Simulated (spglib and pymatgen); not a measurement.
Film: LaWN3, R3c, hexagonal axes (No. 161), a = b = 5.6867 Å, c = 13.9250 Å, α = β = 90.00°, γ = 120.00°.

Substrate: Si, Fd-3m, origin choice 1 (No. 227), a = b = c = 5.4437 Å, α = β = γ = 90.00°; face (001).

Problem. How well do low-index faces of LaWN3 match Si (001)? Give a small common cell within about 3 % in length and 1 % in angle.

Solution. This is not unique; one that fits is lattice matching after Zur and McGill, cells up to 250 Å², about 3 % in length and 1 % in angle, strain as put on the film; geometry alone, chemistry at the interface ignored.

```json
[
 {"film face": "(001)", "film meshes": "8", "substrate meshes": "15", "area (Å²)": "222.3", "side 1 (Å)": "11.55", "side 2 (Å)": "19.25", "angle (°)": "90.0", "strain 1 (%)": "+1.5", "strain 2 (%)": "-2.3"},
 {"film face": "(100)", "film meshes": "none", "substrate meshes": "–", "area (Å²)": "–", "side 1 (Å)": "–", "side 2 (Å)": "–", "angle (°)": "–", "strain 1 (%)": "–", "strain 2 (%)": "–"},
 {"film face": "(110)", "film meshes": "none", "substrate meshes": "–", "area (Å²)": "–", "side 1 (Å)": "–", "side 2 (Å)": "–", "angle (°)": "–", "strain 1 (%)": "–", "strain 2 (%)": "–"},
 {"film face": "(012)", "film meshes": "4", "substrate meshes": "9", "area (Å²)": "133.4", "side 1 (Å)": "11.55", "side 2 (Å)": "11.55", "angle (°)": "90.0", "strain 1 (%)": "+1.6", "strain 2 (%)": "+1.5"}
]
```

Si: Coordinates from mp-149 of the Materials Project (computed, not measured).

Coordinates from mp-989524 of the Materials Project (computed, not measured). By spglib and pymatgen, symprec 0.01 Å.
